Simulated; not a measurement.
## CN2O: input, output and frames of a trajectory

Method: DFT PBE+D3(BJ), scalar-relativistic, plane waves, PAW. The runs took a 420 eV cutoff, a shifted (0.5, 0.5, 0.5 steps) 2×2×2 mesh and Fermi–Dirac smearing (0.33 eV). The mesh is coarse. No spin polarisation.

16 atoms, starting at 1.10 times the perfect crystal's volume (space group P-42_1m); Langevin thermostat at 3800 K (friction 0.02 fs⁻¹), fixed cell; 298 steps of 2 fs. The run is short and not equilibrated.

Self-consistency was reached.

The run took 9.5 min on 4 threads of Arm Neoverse V2, with other jobs on the host, peak memory 0.64 GiB.

Command:
```bash
dft run input.yaml --threads 4 --pin off --max-ram 9216MiB --backend cpu --events-out ev --progress --plain --runs-dir out
```

Input:
```yaml
crystal:
  lattice:
    - [4.5585890128, -4.5585890128, 0.0]
    - [4.5585890128, 4.5585890128, 0.0]
    - [0.0, 0.0, 6.4826375805]
  atoms:
    - { symbol: C, position: [0.75, 0.25, 0.3615047159] }
    - { symbol: C, position: [0.25, 0.75, 0.3615047159] }
    - { symbol: C, position: [0.25, 0.25, 0.6384952841] }
    - { symbol: C, position: [0.75, 0.75, 0.6384952841] }
    - { symbol: "N", position: [0.1446453523, 0.75, 0.1675803297] }
    - { symbol: "N", position: [0.6446453523, 0.25, 0.1675803297] }
    - { symbol: "N", position: [0.25, 0.3553546477, 0.8324196703] }
    - { symbol: "N", position: [0.75, 0.8553546477, 0.8324196703] }
    - { symbol: "N", position: [0.8553546477, 0.25, 0.1675803297] }
    - { symbol: "N", position: [0.3553546477, 0.75, 0.1675803297] }
    - { symbol: "N", position: [0.75, 0.6446453523, 0.8324196703] }
    - { symbol: "N", position: [0.25, 0.1446453523, 0.8324196703] }
    - { symbol: O, position: [0.75, 0.25, 0.5523353433] }
    - { symbol: O, position: [0.25, 0.75, 0.5523353433] }
    - { symbol: O, position: [0.25, 0.25, 0.4476646567] }
    - { symbol: O, position: [0.75, 0.75, 0.4476646567] }
basis:
  ecutwfc: 420
kpoints:
  mp_grid: { grid: [2, 2, 2], shift: [0.5, 0.5, 0.5] }
hamiltonian:
  xc: pbe
  dispersion: d3bj
scf:
  occupations: { method: fermi_dirac, width: 0.3275 }
  lower_state_search: "off"
  convergence: { dr2_threshold: 1.0e-07 }
output:
  forces: true
  stress: true
md:
  timestep: 2.0
  n_steps: 298
  ensemble: nvt_langevin
  temperature: 3800.0
  initial_velocities: maxwell_boltzmann
  seed: 28726
  friction: 0.02
```

Output (its end):
```
...
  k-point 1: bands = ["-23.8311", "-22.7135", "-22.5142", "-22.1677", "-22.0101", "-21.9555", "-21.8369", "-21.0275", "-9.6930", "-8.9178", "-8.7126", "-8.5707", "-8.1073", "-7.8396", "-7.5978", "-7.2445", "-6.9442", "-6.8709", "-6.5753", "-6.3874", "-6.1993", "-6.0927", "-5.8521", "-5.7080", "-5.5474", "-5.3381", "-5.0861", "-4.9455", "-4.8713", "-4.5929", "-4.4591", "-4.2978", "-3.9502", "-3.6148", "-3.4443", "-3.2592", "-2.7638", "-2.2098", "-1.7354", "-1.2805", "1.8951", "2.3142", "2.8221", "2.9577", "3.0960", "3.7087", "3.8303", "3.9313", "4.0021", "4.5110", "4.7165", "4.8402", "5.2303", "5.5324", "5.8881", "6.1165", "7.5116", "8.1266", "9.0147", "9.1076", "9.7186", "10.1441"]
  k-point 2: bands = ["-23.8311", "-22.7144", "-22.5149", "-22.1593", "-22.0136", "-21.9595", "-21.8369", "-21.0269", "-9.6934", "-8.9506", "-8.6766", "-8.5597", "-8.1095", "-7.8313", "-7.6392", "-7.1963", "-6.9570", "-6.8885", "-6.5154", "-6.4315", "-6.2411", "-6.0803", "-5.8937", "-5.7383", "-5.4857", "-5.2581", "-5.1270", "-4.9811", "-4.7572", "-4.6580", "-4.5209", "-4.2204", "-3.9589", "-3.5963", "-3.4815", "-3.2766", "-2.8036", "-2.1712", "-1.7593", "-1.2451", "1.7413", "2.3452", "2.9629", "3.0038", "3.3559", "3.6125", "3.7690", "3.9551", "4.0438", "4.3064", "4.5342", "4.7525", "5.2500", "5.7207", "5.9064", "6.1131", "7.5691", "8.0092", "8.8464", "9.4588", "9.8665", "10.1614"]
  k-point 3: bands = ["-23.8311", "-22.7139", "-22.5153", "-22.1596", "-22.0140", "-21.9589", "-21.8368", "-21.0269", "-9.6914", "-8.9395", "-8.6932", "-8.5463", "-8.1339", "-7.8569", "-7.6360", "-7.1831", "-6.9039", "-6.8288", "-6.6616", "-6.3497", "-6.2268", "-6.0774", "-5.8789", "-5.7745", "-5.5025", "-5.2703", "-5.1086", "-4.9854", "-4.8148", "-4.6439", "-4.4890", "-4.2900", "-3.8948", "-3.5798", "-3.4696", "-3.2814", "-2.7947", "-2.1879", "-1.7575", "-1.2473", "1.7466", "2.3417", "2.9314", "2.9970", "3.4033", "3.5920", "3.7467", "3.8470", "4.0503", "4.3472", "4.6205", "4.7756", "5.3004", "5.6597", "5.9045", "6.1242", "7.5200", "8.0968", "8.8256", "9.4685", "9.7252", "10.0221"]
--- MD trajectory: 298 steps, t = 0.0 → 596.0 fs ---
  final state: T = 4148.5 K   F+E_penalty+E_count = -6330.50460550 eV   E_kin = 8.579719 eV
```

Frames along the run (Å, eV/Å; dE is the potential energy from the first frame):

```xyz
16
Lattice="4.559 -4.559 0.000 4.559 4.559 0.000 0.000 0.000 6.483" Properties=species:S:1:pos:R:3:forces:R:3 pbc="T T T" time_fs=0.00 dE_eV=0.0000 T_K=3562
C     4.559   -2.279    2.344    0.000    0.000    0.419
C     4.559    2.279    2.344    0.000    0.000    0.419
C     2.279    0.000    4.139    0.000    0.000   -0.419
C     6.838    0.000    4.139    0.000    0.000   -0.419
N     4.078    2.760    1.086    1.244   -1.244    1.329
N     4.078   -1.799    1.086    1.244   -1.244    1.329
N     2.760    0.480    5.396   -1.244   -1.244   -1.329
N     7.318    0.480    5.396   -1.244   -1.244   -1.329
N     5.039   -2.760    1.086   -1.244    1.244    1.329
N     5.039    1.799    1.086   -1.244    1.244    1.329
N     6.358   -0.480    5.396    1.244    1.244   -1.329
N     1.799   -0.480    5.396    1.244    1.244   -1.329
O     4.559   -2.279    3.581    0.000    0.000   -3.109
O     4.559    2.279    3.581    0.000    0.000   -3.109
O     2.279    0.000    2.902    0.000    0.000    3.109
O     6.838    0.000    2.902    0.000    0.000    3.109
16
Lattice="4.559 -4.559 0.000 4.559 4.559 0.000 0.000 0.000 6.483" Properties=species:S:1:pos:R:3:forces:R:3 pbc="T T T" time_fs=54.00 dE_eV=6.1651 T_K=2718
C     4.763   -2.419    1.854    0.403    0.104   -0.567
C     3.795    2.767    2.129    3.189   -0.240    9.521
C     2.660    0.026    4.159   -1.859   -2.310    4.755
C     6.607    0.015    4.150   -1.086    1.265    4.626
N     3.266    2.415    1.038   -8.299    5.112  -10.071
N     4.264   -1.255    1.460    0.087   -0.037   -2.770
N     2.623    0.368    5.512   -0.522   -3.435   -2.015
N     7.609    0.750    5.504   -3.779   -1.068    0.956
N     4.801   -2.220    0.509   -1.247    1.955    0.427
N     3.951    1.589    1.479    5.723   -8.360   -0.774
N     6.305    0.273    5.467    3.412    1.055   -0.578
N     2.212   -1.052    4.986    1.571    3.930    1.612
O     5.141   -3.057    2.759    0.149   -1.761    2.611
O     3.953    2.598    3.335    0.704    2.566    1.016
O     2.560    0.226    3.024    1.179    1.122   -4.056
O     7.240   -0.082    3.226    0.377    0.103   -4.693
16
Lattice="4.559 -4.559 0.000 4.559 4.559 0.000 0.000 0.000 6.483" Properties=species:S:1:pos:R:3:forces:R:3 pbc="T T T" time_fs=108.00 dE_eV=-0.8791 T_K=3513
C     5.127   -2.452    1.922   -1.751    3.866   -3.324
C     5.015    3.536    3.937   -0.798    0.779   -0.440
C     3.329   -0.081    4.281   -2.827   -1.247    4.564
C     6.388   -0.312    3.551   -2.420    5.068   -1.278
N     2.552    1.240    0.958    5.713    3.176    0.392
N     3.914   -1.285    1.445    1.773   -1.569    0.232
N     3.241    0.094    5.635   -0.193   -1.502   -0.986
N     7.186    1.494    6.250   -3.704    4.556    6.757
N     5.001   -1.692    0.772   -0.052   -0.928    1.788
N     3.559    1.792    1.045   -5.139   -2.079   -0.182
N     6.738    2.165    7.139    2.884   -5.666   -6.724
N     2.415   -0.810    5.000    1.604   -0.248    1.637
O     5.523   -3.017    2.843   -0.172   -1.147    1.820
O     4.168    2.921    3.509    0.004   -0.365    0.095
O     3.529    0.266    3.225    1.897    2.043   -5.740
O     5.889    0.728    3.243    3.180   -4.736    1.391
16
Lattice="4.559 -4.559 0.000 4.559 4.559 0.000 0.000 0.000 6.483" Properties=species:S:1:pos:R:3:forces:R:3 pbc="T T T" time_fs=162.00 dE_eV=-1.3973 T_K=2499
C     4.629   -1.927    2.376    0.522   -4.830    1.040
C     3.970    3.839    4.629    1.838   -0.177   -1.405
C     3.452   -0.018    4.012   -1.209    0.217   -0.251
C     6.178   -0.220    2.943   -0.506  -11.736    4.252
N     2.879    1.614    0.417   -7.859   -3.461   -7.077
N     4.004   -0.971    1.506    2.395   -1.786   -0.986
N     4.172   -0.417    5.146   -0.146    0.306   -0.793
N     6.915    0.870    6.774   -0.520   -5.391    1.272
N     5.105   -1.029    0.858   -1.871   -0.356    0.891
N     3.613    1.945    1.074    7.951    4.076    6.408
N     7.073    1.856    6.402    0.502    4.401   -0.992
N     2.981   -0.984    4.919    0.539    1.457   -1.401
O     4.868   -3.147    2.683   -1.048    6.427   -1.826
O     4.883    3.799    3.922   -1.833   -0.328    1.552
O     3.200    0.634    3.016    0.487   -0.612    2.411
O     6.236    0.775    2.599    0.759   11.792   -3.093
16
Lattice="4.559 -4.559 0.000 4.559 4.559 0.000 0.000 0.000 6.483" Properties=species:S:1:pos:R:3:forces:R:3 pbc="T T T" time_fs=216.00 dE_eV=-4.5953 T_K=2806
C     4.965   -2.584    2.970   -7.738   -0.003   -4.539
C     4.303    3.246    4.543   -0.873   -3.365   -0.464
C     3.129   -0.326    3.881   -0.171    1.482   -2.702
C     7.044   -0.525    3.667   -2.869    2.853   -2.703
N     2.245    1.807   -0.096   -2.048   -0.329   -0.027
N     4.346   -0.370    0.519   -7.084    0.066   -0.532
N     4.432   -0.783    4.264   -0.820    0.410   -0.073
N     7.096    0.747    5.801    0.599    0.776    0.840
N     5.384   -0.346    0.715    6.516   -0.493    1.692
N     3.309    2.024   -0.197    1.557    0.081    0.831
N     7.497    1.077    6.777   -0.090   -0.256   -1.376
N     3.318   -1.044    4.954   -0.087   -1.488    1.819
O     3.862   -2.600    2.341    8.376    0.317    4.863
O     4.957    4.142    4.452    2.251    3.188    0.305
O     2.429    0.235    3.079    0.956   -0.286    0.230
O     6.623    0.382    3.049    1.525   -2.952    1.836
16
Lattice="4.559 -4.559 0.000 4.559 4.559 0.000 0.000 0.000 6.483" Properties=species:S:1:pos:R:3:forces:R:3 pbc="T T T" time_fs=270.00 dE_eV=-3.9635 T_K=4479
C     4.839   -3.367    2.237    9.654   -4.353   -6.418
C     5.585    3.190    4.100   -1.845   -0.592    0.857
C     3.314   -0.216    3.357   -0.089    0.166   -1.245
C     6.642   -0.613    3.258    0.037   -8.030    3.525
N     2.170    0.978   -1.127   -0.698    0.686    0.368
N     4.206   -0.264    0.724    6.452    0.211    1.592
N     4.586   -0.059    3.853   -0.736    0.368    0.889
N     6.992    1.625    5.327    0.532   -0.856    1.044
N     5.303   -0.211    1.102   -7.031   -1.112   -3.060
N     2.750    1.808   -0.693   -0.700    0.206    0.544
N     6.769    1.234    6.338    0.861    0.720   -0.710
N     3.705   -0.560    4.698   -0.646   -0.613   -1.843
O     4.005   -2.979    2.752   -8.610    5.353    6.160
O     4.802    2.800    4.848    0.917    1.048   -1.295
O     2.643   -0.041    2.352    0.635   -0.444    2.666
O     6.732    0.367    2.830    1.267    7.242   -3.072
16
Lattice="4.559 -4.559 0.000 4.559 4.559 0.000 0.000 0.000 6.483" Properties=species:S:1:pos:R:3:forces:R:3 pbc="T T T" time_fs=326.00 dE_eV=-2.1915 T_K=4940
C     5.193   -3.373    2.738   -7.523    3.829    4.434
C     4.567    3.487    3.737   -0.272   -1.743    4.877
C     3.665    0.159    3.287    2.045    1.821   -2.768
C     7.215   -1.090    2.976   -1.032    0.455   -1.545
N     0.873    0.807   -0.707   -3.816  -12.548   -7.523
N     5.030   -1.159    1.000   -8.047    6.065   -5.946
N     4.947   -0.013    4.132    3.346   -0.289   -1.399
N     7.260    0.914    5.696   -1.964   -3.896   -2.519
N     4.234   -0.528    0.329    7.415   -5.344    6.560
N     1.166    1.640   -0.199    5.758   11.780    7.128
N     7.622    1.756    6.247    0.643    3.618    2.528
N     3.787   -0.023    4.547   -4.546   -1.224    5.139
O     4.182   -2.846    3.329    7.272   -3.609   -4.502
O     4.437    3.184    4.886    1.071    0.686   -4.334
O     3.530    0.721    2.270   -1.617    0.470   -1.292
O     6.939   -0.503    2.028    1.268   -0.069    1.161
16
Lattice="4.559 -4.559 0.000 4.559 4.559 0.000 0.000 0.000 6.483" Properties=species:S:1:pos:R:3:forces:R:3 pbc="T T T" time_fs=380.00 dE_eV=-3.7307 T_K=5784
C     3.540   -3.469    3.392    1.235   -1.869    0.945
C     5.083    2.938    3.582    1.524    3.751    1.649
C     4.681    0.403    3.378   -0.796    2.154   -3.349
C     7.344   -1.268    2.995   -0.358   -0.411    3.277
N     1.583    1.145   -1.004   -0.350    0.106    1.899
N     4.147    0.885   -0.273    1.370    6.101   -0.652
N     5.289   -0.721    3.059    3.370   -3.497   -4.866
N     6.959    1.631    5.964    4.323   -4.618    1.863
N     3.980   -0.154   -0.125   -0.809   -6.105    1.677
N     1.533    1.001    0.100   -0.391    0.459   -1.813
N     7.722    0.809    6.250   -4.352    4.518   -1.440
N     4.739   -0.753    4.139   -2.741    0.013    5.372
O     3.141   -2.509    2.991   -1.125    2.180   -1.287
O     5.224    3.402    4.627   -0.343   -1.218   -0.577
O     4.504    1.311    2.551   -1.161   -1.650    1.719
O     7.573   -1.202    1.912    0.603    0.085   -4.416
16
Lattice="4.559 -4.559 0.000 4.559 4.559 0.000 0.000 0.000 6.483" Properties=species:S:1:pos:R:3:forces:R:3 pbc="T T T" time_fs=434.00 dE_eV=-2.8512 T_K=4144
C     2.943   -3.482    3.679   -2.930    2.099   -4.990
C     5.453    3.979    3.720    0.916   -0.901    0.378
C     4.299   -0.367    3.226   -3.949    3.889   -6.718
C     7.673   -1.108    2.594    2.346   -2.208   -1.529
N     1.021    1.789   -0.795   -4.707   -9.689   -0.656
N     3.885    1.967   -0.093   -6.084    3.078   -0.272
N     5.078   -1.445    2.566    0.020    0.961   -0.437
N     7.402    1.339    7.016    0.376   -6.291   -3.900
N     4.813    1.458   -0.133    5.612   -3.506   -0.496
N     0.449    0.712   -0.928    5.944    9.772    1.532
N     7.431    0.289    6.511   -0.695    6.186    3.437
N     4.828   -1.448    3.823   -0.272   -0.169    2.080
O     2.363   -3.014    2.729    2.964   -2.350    5.371
O     5.690    2.941    4.151   -0.484    1.661    0.235
O     3.525    0.533    2.587    3.881   -4.672    4.648
O     8.577   -1.674    2.121   -2.938    2.138    1.316
16
Lattice="4.559 -4.559 0.000 4.559 4.559 0.000 0.000 0.000 6.483" Properties=species:S:1:pos:R:3:forces:R:3 pbc="T T T" time_fs=488.00 dE_eV=-4.0606 T_K=4268
C     2.802   -3.507    3.724   -4.072    0.421   -3.949
C     6.162    4.556    3.487   -2.257   -0.419    1.006
C     4.191   -0.634    2.347   -1.882    3.600    2.902
C     7.682   -1.355    2.160    3.926    1.243   -0.979
N     1.414    1.115    0.020    2.856   -2.511    2.340
N     4.181    1.907   -0.307   -9.189    8.788    0.439
N     5.303   -1.406    2.007   -2.994   -0.292    0.552
N     7.530    1.633    6.507    0.731    3.308   -1.978
N     4.925    1.195   -0.370    8.463   -9.035   -1.116
N     0.711    1.691   -0.551   -1.959    2.470   -2.630
N     7.212    0.824    7.142   -1.161   -2.687    1.197
N     4.169   -1.835    2.864    3.245   -1.634   -1.403
O     2.004   -3.314    2.842    3.125   -0.854    4.994
O     5.628    3.628    3.912    1.075    0.677   -0.277
O     3.513    0.373    2.745    2.997   -1.067   -2.855
O     8.625   -0.870    1.654   -2.902   -2.008    1.756
16
Lattice="4.559 -4.559 0.000 4.559 4.559 0.000 0.000 0.000 6.483" Properties=species:S:1:pos:R:3:forces:R:3 pbc="T T T" time_fs=542.00 dE_eV=-3.8692 T_K=3202
C     1.481   -3.701    3.706    1.361    1.041   -0.242
C     6.544    4.174    2.709   -0.175    0.477    1.639
C     3.795   -0.520    2.665   -2.661    2.957    1.085
C     7.979   -1.593    2.633   -0.986   -1.183    1.559
N     1.262    0.958    0.766   -7.752   -5.547    1.353
N     4.519    2.066   -0.544    5.056   10.127    0.450
N     5.485   -0.932    1.806    2.989   -5.749   -1.017
N     7.482    1.420    5.727    4.386    1.732   -5.659
N     4.051    1.141   -0.607   -4.236  -10.122   -1.247
N     2.120    1.513    0.539    6.799    5.272   -1.813
N     6.950    1.177    6.606   -3.527   -1.715    6.487
N     4.825   -1.805    2.181    1.910    0.932   -1.098
O     2.006   -2.755    3.320   -0.724   -1.276    0.018
O     6.007    4.568    3.670    0.629   -0.411   -1.016
O     4.306    0.504    2.313   -3.943    2.097    0.864
O     8.429   -0.818    1.966    0.873    1.368   -1.363
16
Lattice="4.559 -4.559 0.000 4.559 4.559 0.000 0.000 0.000 6.483" Properties=species:S:1:pos:R:3:forces:R:3 pbc="T T T" time_fs=596.00 dE_eV=-2.4766 T_K=4148
C     1.488   -4.087    4.017    2.793    3.058   -1.287
C     6.001    3.890    3.373   -6.409    5.596    3.944
C     3.749   -0.047    3.095   -0.138    3.067   -2.741
C     8.529   -1.348    2.809   -2.449    3.969   -3.854
N     0.461    0.654    0.872  -10.132   17.228   11.834
N     3.878    1.927   -1.181    0.534   -1.381    0.396
N     6.063   -1.704    2.055   -1.482    0.370   -0.096
N     8.138    1.721    5.974   -1.564   -0.251   -0.334
N     4.341    0.909   -1.145   -1.566    1.891    1.089
N     0.952   -0.046    0.374   12.496  -17.265  -12.388
N     7.316    0.975    5.933    1.430    0.961    1.644
N     5.114   -1.217    2.376    3.238   -4.865   -0.602
O     2.086   -3.092    3.824   -2.308   -3.122   -0.726
O     5.088    4.636    3.921    8.436   -4.103   -2.182
O     4.067    0.621    2.167   -2.769    0.364    2.204
O     8.194   -0.379    2.162   -0.110   -5.517    3.097
```